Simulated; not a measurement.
Starting cell, TiS₂ (CdI2 type):

```
CELL_PARAMETERS angstrom
      3.36059     0.00000     0.00000
     -1.68029     2.91036     0.00000
      0.00000     0.00000     5.52244
ATOMIC_POSITIONS crystal
  Ti 0.00000 0.00000 0.00000
  S  0.33333 0.66667 0.25857
  S  0.66667 0.33333 0.74143
```

In this cell atom 2 (S, nearest neighbour Ti at 2.409 Å; its periodic images, 3.4 Å or more away, move with it) is moved by u·(1.000, 0.000, 0.000) + v·(0.000, 1.000, 0.000); the rest is frozen.

Calculation: PBE-D3(BJ) (plane waves to 420 eV, PAW, scalar-relativistic). k mesh 13×13×7 (Γ-centred), Fermi-Dirac smearing 0.05 eV. Energies are smeared free energies. With partly filled bands, energies and forces of such displacements shift with the k mesh and the smearing. At this level the bands of TiS2 touch or barely overlap. TiS2 is run without spin polarisation. TiS2 was relaxed with its symmetry unable to fall. The last digit holds for this mesh only.

Changes of ΔE (meV/cell) from the point u = 0.000 Å, v = 0.000 Å when one coordinate moves alone (two changes are said to add if the coupling is within 5 % of the smaller one, nearly so within 20 %):

| point | change |
|---|---|
| u = 0.000 Å, v = -0.360 Å | 352.1 |
| u = 0.000 Å, v = -0.240 Å | 141.8 |
| u = 0.000 Å, v = -0.120 Å | 32.7 |
| u = -0.360 Å, v = 0.000 Å | 278.1 |
| u = -0.240 Å, v = 0.000 Å | 121.1 |
| u = -0.120 Å, v = 0.000 Å | 30.3 |
| u = 0.120 Å, v = 0.000 Å | 30.3 |
| u = 0.240 Å, v = 0.000 Å | 121.1 |
| u = 0.360 Å, v = 0.000 Å | 278.1 |
| u = 0.000 Å, v = 0.120 Å | 27.8 |
| u = 0.000 Å, v = 0.240 Å | 100.8 |
| u = 0.000 Å, v = 0.360 Å | 206.7 |

Task: What is the change at u = 0.120 Å, v = -0.360 Å, where both move, and how far is it from the sum?

Result: The sum of the single changes is 30.3 + (352.1) = 382.4; the calculation gives 359.8, so the coupling contributes -22.6 (over 20 % of the smaller single change, not additive).

Task: What is the change at u = -0.360 Å, v = 0.360 Å, where both move, and how far is it from the sum?

Result: The sum of the single changes is 278.1 + (206.7) = 484.8; the calculation gives 734.9, so the coupling contributes 250.1 (over 20 % of the smaller single change, not additive).

(For displaced atoms, the force is minus the slope of the energy, and its curvature is a force constant, which sets phonon frequencies.)
